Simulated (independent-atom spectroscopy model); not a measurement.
# YbRh₃C: ion backscattering

Material: YbRh₃C, density 11.593 g/cm³ (from a DFT-relaxed cell). Simulated ion backscattering from a thin film (Rutherford cross sections with L'Ecuyer screening, mean atomic weights, no energy loss or resonances); ideal resolution, and atoms about as light as the ion give no peak.

Conditions: 2.3 MeV ⁴He ions, scattering angle 150°.

```csv
energy (keV),assignment,relative intensity,kinematic factor,cross section (b/sr)
629,C,0.49,0.2736,0.0329
1989,Rh,100.0,0.8648,2.26
2110,Yb,80.3,0.9173,5.44
```

Task: How do the shares of the listed intensity compare with the atomic fractions?

Result: Rh: 55.3 % of the intensity, 60.0 % of the atoms; Yb: 44.4 % of the intensity, 20.0 % of the atoms; C: 0.3 % of the intensity, 20.0 % of the atoms. The Rutherford cross section grows roughly as Z².
